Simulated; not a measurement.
A run. Input:

Input:
```yaml
crystal:
  lattice:
    - [3.8652086085, 0.0, 0.0]
    - [0.0, 3.8652086085, 0.0]
    - [0.0, 0.0, 3.8652086085]
  atoms:
    - { symbol: Fe, position: [0.5, 0.5, 0.5], spin: 2.77 }
    - { symbol: O, position: [0.5, 0.5, 0.0], spin: 0.13 }
    - { symbol: O, position: [0.0, 0.5, 0.5], spin: 0.13 }
    - { symbol: O, position: [0.5, 0.0, 0.5], spin: 0.13 }
    - { symbol: Bi, position: [0.0, 0.0, 0.0], spin: 0.0 }
kpoints:
  mp_grid: { grid: [11, 11, 11] }
basis: { xc_grid: 2 }
hamiltonian:
  xc: pbe
  pseudopotentials: { kind: paw }
magnetization: { spin_polarized: true }
scf:
  occupations: { method: gaussian, width: 0.05 }
checkpoint: { read: metal.run }
output: { write_density: true, elf: true, volumetric_format: npy }
```

Output (shortened):

```
Pseudopotential: Fe, paw, valence charge 16
Pseudopotential: O, paw, valence charge 6
Pseudopotential: Bi, paw, valence charge 15
Functional definition: PBE
Crystal: 5 atoms, lattice volume = 57.746 Å³
Basis set: ecut = 420 eV, 1141 PW (Γ), exchange–correlation on 54×54×54 points (8 copies of the dense FFT grid, shifted against one another)
Bands: 37, of which v1, the nominal top of the filled ones, is band 25 counted from 1 (24 counted from 0)
Symmetry: 48 space group operations
Space group: Pm-3m (ITA 221), of the structure as read, at distance tolerance 3.9e-5 Å
k-points: 56 of 1331
Stability of the state it starts from, as read at its close in the collinear treatment …
Starting moments: Σ|m| = 3.16 μB on 4 of 5 sites; this step starts from the density that it was given
iter 1 solved again at ethr=2.79e-8 eV; its pass at ethr=3.10e-3 eV (dr2=1.36e-5 eV) is discarded
SCF iter   1: F=—  HF=-18577.120798 eV  |F-HF|=—  |Δ(HF+E_count)|=         —  Δρ=7.98e-7 (↑3.13e-7 ↓7.98e-7)  dr2=6.38e-10  dr2_m=4.56e-11  M=3.189 μB ∫|m|=3.243 μB  β_m=0.30  ethr=2.79e-8  ⟨swp⟩=4.2  Hψ=31066  notcnv=0
preconditioner: auto → Kerker (q_TF=auto, 2.655 Å⁻¹)
spin=Collinear: Kerker preconditioning applied to the charge; magnetization (m = ρ↑ − ρ↓) channel mixes plain (no charge-response kernel on spin).
SCF iter   2: F=-18577.120798 eV  HF=-18577.120798 eV  |F-HF|=5.24e-10  |Δ(HF+E_count)|=  9.28e-10  Δρ=7.10e-7 (↑3.44e-7 ↓7.10e-7)  dr2=5.34e-10  dr2_m=2.36e-11  M=3.189 μB ∫|m|=3.243 μB  ethr=1.30e-12  ⟨swp⟩=7.2  Hψ=17682  notcnv=0
SCF 1 converged in 2 iterations: F = -18577.120798 eV  dr2 = 5.34e-10
SCF converged after 2 iterations
Magnetization: 3.1888 μB (26.0944 up, 22.9056 down)
Absolute magnetization: 3.2448 μB (∫|ρ↑−ρ↓|, with the PAW one-centre terms)
Spin contamination: 0.0647 ħ² per cell (⟨S²⟩ above its minimum at these occupations)
Per-site moments (μB) at R_I (Å): [(2.645247896496072, 0.7971992755031251), (0.08775507534241543, 0.7971992755031251), (0.08775507534241607, 0.7971992755031251), (0.08775507534241585, 0.7971992755031251), (0.0009557218458093098, 1.127410027330525)]
Free energy (F): -18577.120798 eV
Harris-Foulkes:  -18577.120798 eV  (|F-HF|=5.24e-10)
Internal energy: -18577.117983 eV  (E = F + TS)
E sigma→0 (E₀):  -18577.119390 eV
Entropy (-TS):   -0.002815 eV (-0.563 meV/atom)
Fermi energy:    13.921012 eV
--- Per-component energies (eV) ---
  E_band       = -299.165051
  E_kinetic    = 1166.432209
  E_local      = -4728.218513  (includes V_loc(G=0)·N_el)
  E_nonlocal   = 929.500619
  E_hartree    = 1798.784901
  E_xc         = -489.894260
  E_vxc        = -577.443940  (∫ρ·V_xc dr)
  E_paw        = -12500.538232  (= ΣΔE_a)
  E_vpaw       = -687.014191  (= ΣTr[D̂ρ^β])
  E_aug_tail   = 0.007955  (compensation charges beyond the density's cutoff)
  E_ewald      = -4753.192662
  E_smearing   = -0.002815  (= −TS)
  E_closure    = 0.000000  (closes the sum)
  Σ components = -18577.120798   (vs F -18577.120798, Δ=0.00e0)
  [band-id]    e_kinetic+e_local+e_nonlocal+2·e_hartree+e_vxc+e_vpaw+e_augmentation_tail = -299.166060   (vs E_band -299.165051, Δ=-1.01e-3)
--- Band table (eV; the first three rows and the last of 112) ---
  k-point 0 ↑: bands = ["-76.0259", "-42.0539", "-42.0539", "-42.0539", "-10.5977", "-10.5977", "-10.5172", "-10.5172", "-10.5172", "-6.6462", "-4.5832", "-4.5832", "3.2606", "7.1573", "7.1573", "7.1573", "10.3234", "10.3234", "10.3234", "10.4384", "10.4384", …
  k-point 1 ↑: bands = ["-76.0259", "-42.0541", "-42.0539", "-42.0539", "-10.5963", "-10.5934", "-10.5188", "-10.5188", "-10.5171", "-6.6019", "-4.6023", "-4.5845", "3.1512", "7.1985", "7.1985", "7.2357", "9.9617", "9.9617", "10.3237", "10.3995", "10.4072", …
  k-point 2 ↑: bands = ["-76.0259", "-42.0545", "-42.0539", "-42.0539", "-10.5926", "-10.5820", "-10.5230", "-10.5230", "-10.5168", "-6.4737", "-4.6638", "-4.5883", "2.8937", "7.3159", "7.3179", "7.3179", "9.5379", "9.5379", "10.0198", "10.3240", "10.3247", …
  k-point 55 ↓: bands = ["-72.6659", "-38.7822", "-38.7822", "-38.7822", "-10.5832", "-10.5828", "-10.5828", "-10.5025", "-10.5025", "-4.5863", "-4.5432", "-4.5432", "2.9580", "6.1027", "6.2342", "6.2342", "6.4365", "8.0639", "8.0639", "11.8082", "11.8082", …
```

Cost: about 11 core-seconds (a rough figure) on shared cores.

The workflow started from an entry of the Crystallography Open Database (COD); the relaxed space group is not among those it files for this formula. It is not the phase usual at ambient conditions (space group No. 161). The PBE relaxation kept the symmetry of its start; whether a distortion lowers the energy is not shown. Magnetic state: ferromagnetic, chosen from 4 collinear starts compared on coarse meshes (ties went to the first, and starts can fall back to one state), not a proven ground state. No Hubbard U is applied. The compound may be a true metal, but semilocal functionals without U, or a wrong spin order, can also close a gap. Spin–orbit coupling is left out wherever it is not named.

Potentials: the later of the program's two PAW sets.

The program is a plane-wave DFT code.
